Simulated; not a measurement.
AlN (rock salt, Fm-3m) is relaxed with the unnamed program at the PBEsol level (PAW). What lattice parameters of the conventional cell result?

a = 4.045 Å.

Is it a metal or does it have a gap at this level?

A gap of 4.55 eV, indirect.

This is a known high-pressure phase of the composition, computed here at zero pressure and temperature. The cell was relaxed with PBEsol under the symmetry of its start; its stability against distortions is not shown here.

Potentials: the later of the program's two PAW sets.
